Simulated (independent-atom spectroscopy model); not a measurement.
**Angle-resolved photoemission from 2.2 nm ZrN on InP**

Calculated: angle-resolved photoelectron peak ratio of a uniform film on a substrate, with effective attenuation lengths from TPP-2M inelastic mean free paths (nominal band gaps) corrected for elastic scattering by the single-scattering albedo, Dirac-Hartree-Slater cross sections, magic-angle geometry in the dipole approximation. Angles are from the surface normal. Film ZrN (6.32 g/cm³) on InP (4.81 g/cm³), photon energy 5414.7 eV, peaks Zr 2p3/2 (film) and In 2p3/2 (substrate).

Attenuation lengths: 4.19 nm for the film peak in the film, 2.40 nm for the substrate peak in the film and 2.98 nm in the substrate.

The ratio is R = R∞·[1 − exp(−d/(L_f cos θ))]/exp(−d/(L_s cos θ)), with L_f and L_s the first two lengths and R∞ = 1.105 the ratio of the bulk signals, which holds the third.

```csv
emission angle (°),film/substrate ratio
0,1.13
10,1.16
20,1.26
30,1.45
40,1.82
45,2.12
50,2.57
55,3.28
```
